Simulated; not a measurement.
# How far is this Ge5F from the hull?

The calculation used DFT PBE, scalar-relativistic, plane waves, PAW. All cells share a 420 eV cutoff and Γ-centred k meshes spaced at most about 0.3 Å⁻¹ (about 0.25 or finer for metals, 2π included). No spin polarisation.

The zero of energy is the elements' standard structures at the same level (F₂ as a molecule); no fitted shifts are applied.

These are static total energies at zero pressure. No dispersion correction is applied, so the spacing and binding between layers, chains or molecules are poorly described (GeF2 P2_12_12_1).

The competitors are the elements and 5 reference phases of this chemical system (from databases or known types: Ge3F8, Ge5F12, Ge7F16, GeF2, GeF4), relaxed at the same level; other known phases may be missing.

The candidate was reached from: ZrCu5 type (F-43m).

```
CELL_PARAMETERS angstrom
0.00000 3.84796 3.84796
3.84796 0.00000 3.84796
3.84796 3.84796 0.00000
ATOMIC_POSITIONS crystal
Ge 0.75000 0.75000 0.75000
Ge 0.37446 0.87662 0.37446
Ge 0.37446 0.37446 0.87662
Ge 0.87662 0.37446 0.37446
Ge 0.37446 0.37446 0.37446
F 0.00000 0.00000 0.00000
```

Q: Where does it stand against these competitors?

A: Not stable. Its formation energy is 0.081 eV/atom. The lowest competing mixture at this composition is this:

```json
{"phase": "Ge", "space group": "-", "source": "element", "share of atoms": "0.7500", "ΔE_f (eV/atom)": "-0.0032"}
{"phase": "GeF2", "space group": "P2_12_12_1 (No. 19)", "source": "COD", "share of atoms": "0.2500", "ΔE_f (eV/atom)": "-2.095"}
```

The lowest database cell of Ge (-0.0032) lies slightly below the reference, hence the non-zero entry.

The mixture lies at -0.526 eV/atom, and the candidate lies 0.61 eV/atom above it. The candidate matches no cell in the subsets of the Crystallography Open Database and the Materials Project at hand. The margin is far too high for a likely synthesis.
